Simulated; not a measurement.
Input:

Input:
```yaml
crystal:
  lattice:
    - [2.83053, 0.0, 0.0]
    - [0.0, 2.83053, 0.0]
    - [0.0, 0.0, 3.92291]
  atoms:
    - { symbol: Mo, position: [0.0, 0.0, 0.0] }
    - { symbol: W, position: [0.5, 0.5, 0.5] }
kpoints:
  mp_grid: { grid: [12, 12, 9] }
basis: { xc_grid: 2 }
hamiltonian:
  xc: pbesol
  pseudopotentials: { paw: { folder: ./paw }, kind: paw }
scf:
  occupations: { method: gaussian, width: 0.1 }
relax:
  f_tol: 0.02
  max_steps: 150
  cell: {}
output: { eigenvalues: true }
```

Output (shortened):

```
Pseudopotential: Mo, paw, valence charge 14
Pseudopotential: W, paw, valence charge 14
Functional definition: PBEsol
Crystal: 2 atoms, lattice volume = 31.430 Å³
Basis set: ecut = 420 eV, 625 PW (Γ), exchange–correlation on 40×40×54 points (8 copies of the dense FFT grid, shifted against one another)
Bands: 18, of which v1, the nominal top of the filled ones, is band 14 counted from 1 (13 counted from 0)
Symmetry: 16 space group operations
Space group: P4/mmm (ITA 123), of the structure as read, at distance tolerance 3.2e-5 Å
k-points: 140 of 1296
SCF 1 converged in 7 iterations: F = -15154.164502 eV  dr2 = 6.88e-8
relax step   1: F+E_penalty+E_count = -15154.16450236 eV  Δ(F+E_penalty+E_count) = +0.000e0 eV  max|allowed force component| = 0.0 eV/Å  Δτ_max = 0.0000 Å  P = +0.801 GPa  Ω = 31.430 Å³  (7 SCF iters, dr2 threshold 1.00e-7 eV, accepted)
Crystal: 2 atoms, lattice volume = 31.747 Å³
the search or the solves at the SCF's close seem to have found levels that the self-consistency loop had missed (the run counts 1) …
SCF 2 converged in 6 iterations: F = -15154.241704 eV  dr2 = 8.82e-10
relax step   2: F+E_penalty+E_count = -15154.24170354 eV  Δ(F+E_penalty+E_count) = -7.720e-2 eV  max|allowed force component| = 0.0 eV/Å  Δτ_max = 0.0000 Å  P = -2.149 GPa  Ω = 31.747 Å³  energy of the carried Pulay correction = -8.896e-5 eV  (6 SCF iters, …
Crystal: 2 atoms, lattice volume = 31.164 Å³
Basis set: ecut = 420 eV, 601 PW (Γ), exchange–correlation on 40×40×54 points (8 copies of the dense FFT grid, shifted against one another)
the search or the solves at the SCF's close seem to have found levels that the self-consistency loop had missed (the run counts 2) …
SCF 3 converged in 6 iterations: F = -15154.456246 eV  dr2 = 1.15e-9
relax step   3: F+E_penalty+E_count = -15154.45624564 eV  Δ(F+E_penalty+E_count) = -2.145e-1 eV  max|allowed force component| = 0.0 eV/Å  Δτ_max = 0.0000 Å  P = +2.706 GPa  Ω = 31.164 Å³  energy of the carried Pulay correction = +8.047e-5 eV  (6 SCF iters, …
Crystal: 2 atoms, lattice volume = 31.366 Å³
Basis set: ecut = 420 eV, 611 PW (Γ), exchange–correlation on 40×40×54 points (8 copies of the dense FFT grid, shifted against one another)
SCF 4 converged in 6 iterations: F = -15154.813641 eV  dr2 = 2.60e-9
relax step   4: F+E_penalty+E_count = -15154.81364070 eV  Δ(F+E_penalty+E_count) = -3.574e-1 eV  max|allowed force component| = 0.0 eV/Å  Δτ_max = 0.0000 Å  P = -1.416 GPa  Ω = 31.366 Å³  energy of the carried Pulay correction = +2.465e-5 eV  (6 SCF iters, …
Crystal: 2 atoms, lattice volume = 30.732 Å³
Basis set: ecut = 420 eV, 603 PW (Γ), exchange–correlation on 40×40×54 points (8 copies of the dense FFT grid, shifted against one another)
SCF 5 converged in 6 iterations: F = -15155.064074 eV  dr2 = 1.41e-10
relax step   5: F+E_penalty+E_count = -15155.06407401 eV  Δ(F+E_penalty+E_count) = -2.504e-1 eV  max|allowed force component| = 0.0 eV/Å  Δτ_max = 0.0000 Å  P = +2.763 GPa  Ω = 30.732 Å³  energy of the carried Pulay correction = +2.111e-4 eV  (6 SCF iters, …
Crystal: 2 atoms, lattice volume = 30.969 Å³
SCF 6 converged in 6 iterations: F = -15155.098339 eV  dr2 = 4.62e-11
relax step   6: F+E_penalty+E_count = -15155.09833931 eV  Δ(F+E_penalty+E_count) = -3.427e-2 eV  max|allowed force component| = 0.0 eV/Å  Δτ_max = 0.0000 Å  P = +0.275 GPa  Ω = 30.969 Å³  energy of the carried Pulay correction = +1.436e-4 eV  (6 SCF iters, …
Crystal: 2 atoms, lattice volume = 31.118 Å³
Basis set: ecut = 420 eV, 619 PW (Γ), exchange–correlation on 40×40×54 points (8 copies of the dense FFT grid, shifted against one another)
the search or the solves at the SCF's close seem to have found levels that the self-consistency loop had missed (the run counts 1) …
SCF 7 converged in 6 iterations: F = -15155.107351 eV  dr2 = 2.38e-11
relax step   7: F+E_penalty+E_count = -15155.10735141 eV  Δ(F+E_penalty+E_count) = -9.012e-3 eV  max|allowed force component| = 0.0 eV/Å  Δτ_max = 0.0000 Å  P = -1.319 GPa  Ω = 31.118 Å³  energy of the carried Pulay correction = +9.963e-5 eV  (6 SCF iters, …
Crystal: 2 atoms, lattice volume = 31.004 Å³
SCF 8 converged in 6 iterations: F = -15155.107993 eV  dr2 = 1.18e-11
relax step   8: F+E_penalty+E_count = -15155.10799336 eV  Δ(F+E_penalty+E_count) = -6.420e-4 eV  max|allowed force component| = 0.0 eV/Å  Δτ_max = 0.0000 Å  P = -0.206 GPa  Ω = 31.004 Å³  energy of the carried Pulay correction = +1.329e-4 eV  (6 SCF iters, …
Crystal: 2 atoms, lattice volume = 30.983 Å³
SCF 9 converged in 6 iterations: F = -15155.108013 eV  dr2 = 2.03e-13
relax step   9: F+E_penalty+E_count = -15155.10801303 eV  Δ(F+E_penalty+E_count) = -1.967e-5 eV  max|allowed force component| = 0.0 eV/Å  Δτ_max = 0.0000 Å  P = -0.003 GPa  Ω = 30.983 Å³  energy of the carried Pulay correction = +1.389e-4 eV  (6 SCF iters, …
Crystal: 2 atoms, lattice volume = 30.983 Å³
Basis set: ecut = 420 eV, 619 PW (Γ), exchange–correlation on 48×48×48 points (8 copies of the dense FFT grid, shifted against one another)
SCF 10 converged in 6 iterations: F = -15155.109410 eV  dr2 = 5.05e-13
relax step  10: F+E_penalty+E_count = -15155.10941027 eV  Δ(F+E_penalty+E_count) = -1.397e-3 eV  max|allowed force component| = 0.0 eV/Å  Δτ_max = 0.0000 Å  P = +0.040 GPa  Ω = 30.983 Å³  stress off target by 7.81e-2 GPa  SCF on the basis re-selected at this …
Crystal: 2 atoms, lattice volume = 30.987 Å³
SCF 11 converged in 7 iterations: F = -15155.109412 eV  dr2 = 9.59e-16
relax step  11: F+E_penalty+E_count = -15155.10941186 eV  Δ(F+E_penalty+E_count) = -1.596e-6 eV  max|allowed force component| = 0.0 eV/Å  Δτ_max = 0.0000 Å  P = +0.001 GPa  Ω = 30.987 Å³  energy of the carried Pulay correction = -1.352e-6 eV  (7 SCF iters, …
Crystal: 2 atoms, lattice volume = 30.987 Å³
SCF 12 converged in 7 iterations: F = -15155.109414 eV  dr2 = 4.46e-16
relax step  12: F+E_penalty+E_count = -15155.10941440 eV  Δ(F+E_penalty+E_count) = -2.533e-6 eV  max|allowed force component| = 0.0 eV/Å  Δτ_max = 0.0000 Å  P = +0.001 GPa  Ω = 30.987 Å³  stress off target by 2.52e-3 GPa  SCF on the basis re-selected at this …
SCF converged after 7 iterations
Stability not checked: this state was not tested for a lower state beside it, because too few of the mixer's solves of this state at the end of the SCF gave a …
Free energy (F): -15155.109414 eV
Harris-Foulkes:  -15155.109414 eV  (|F-HF|=1.82e-12)
Internal energy: -15155.104534 eV  (E = F + TS)
E sigma→0 (E₀):  -15155.106974 eV
Entropy (-TS):   -0.004881 eV (-2.440 meV/atom)
Fermi energy:    22.013609 eV
--- Per-component energies (eV) ---
  E_band       = -132.154725
  E_kinetic    = 845.282754
  E_local      = -1293.214649  (includes V_loc(G=0)·N_el)
  E_nonlocal   = 127.168094
  E_hartree    = 482.691289
  E_xc         = -441.748458
  E_vxc        = -451.158862  (∫ρ·V_xc dr)
  E_paw        = -11605.646432  (= ΣΔE_a)
  E_vpaw       = -325.614834  (= ΣTr[D̂ρ^β])
  E_aug_tail   = 0.000193  (compensation charges beyond the density's cutoff)
  E_ewald      = -3270.068482
  E_core_change = 0.431158  (= ΣΔE_core)
  E_smearing   = -0.004881  (= −TS)
  E_closure    = 0.000000  (closes the sum)
  Σ components = -15155.109414   (vs F -15155.109414, Δ=0.00e0)
--- Forces (eV/Å), atoms counted from 1 ---
  atom   1  Mo     0.00000000     0.00000000     0.00000000
  atom   2  W      0.00000000     0.00000000     0.00000000
  max |Σ_I F_I| component: 0.0 eV/Å
--- Stress (GPa, compression-positive) ---
        0.002524       0.000000       0.000000
        0.000000       0.002524       0.000000
        0.000000       0.000000      -0.000971
  P = ⅓ Tr σ = 0.0014 GPa (0.014 kbar)
--- Band table (eV; the first three rows and the last of 140) ---
  k-point 0: bands = ["-52.0630", "-38.8657", "-16.2496", "-16.2451", "-16.2451", "-12.8058", "-12.8031", "-12.8031", "13.4078", "16.2146", "16.2209", "20.6562", "20.6562", "20.6841", "23.9399", "23.9777", "26.6942", "26.7035"]
  k-point 1: bands = ["-52.0617", "-38.8637", "-16.2705", "-16.2360", "-16.2360", "-12.8499", "-12.8105", "-12.8105", "13.6983", "16.3734", "16.4588", "20.6357", "20.6357", "20.8145", "23.5239", "24.1199", "25.7674", "25.7674"]
  k-point 2: bands = ["-52.0585", "-38.8588", "-16.3228", "-16.2128", "-16.2128", "-12.9606", "-12.8296", "-12.8296", "14.5128", "16.8269", "17.0895", "20.6275", "20.6275", "21.1995", "22.4722", "24.2322", "24.2322", "24.5024"]
  k-point 139: bands = ["-52.0320", "-38.8029", "-16.3953", "-16.3953", "-16.3811", "-13.1176", "-13.1176", "-13.1112", "18.9020", "18.9020", "18.9650", "19.1299", "19.5387", "19.5387", "24.4738", "24.4999", "25.2961", "25.3683"]
--- Relaxed structure (10 steps of the walk, 10 accepted, 2 SCFs on fresh bases) ---
  F+E_penalty+E_count = -15155.10941440 eV   max|allowed force component| = 0.0 eV/Å   (the final SCF, on the basis selected at the relaxed cell)
  cell:  # Å, volume = 30.9872 Å³
    - [3.1385870062071644, 0.0, 0.0]
    - [0.0, 3.1385870062071644, 0.0]
    - [0.0, 0.0, 3.1456786334621203]
  atoms:
    - { symbol: Mo, position: [0.0, 0.0, 0.0] }
    - { symbol: W, position: [0.5, 0.5, 0.5] }
```

Cost: very roughly 50 core-seconds on shared cores.

Space group P4/mmm. The tetragonal start relaxes to almost the cubic CsCl type (Pm-3m). The small difference left between a and c is not to be read as a real distortion, since the k-mesh, chosen for the long starting cell, is coarser along c. The start of the workflow was typed in or built on a structure type; neither database checked (COD, Materials Project) lists it. Its standing as an ambient phase is unchecked. The cell was relaxed with PBEsol under the symmetry of its start; whether a distortion lowers the energy is not shown. No spin polarisation was allowed. Spin–orbit coupling is left out wherever it is not named.

Potentials: the earlier of the program's two PAW sets. The files were generated under PBE; for other functionals the program regenerates the frozen cores, and for LDA and PBEsol the local potential too.

The program is a plane-wave DFT code.
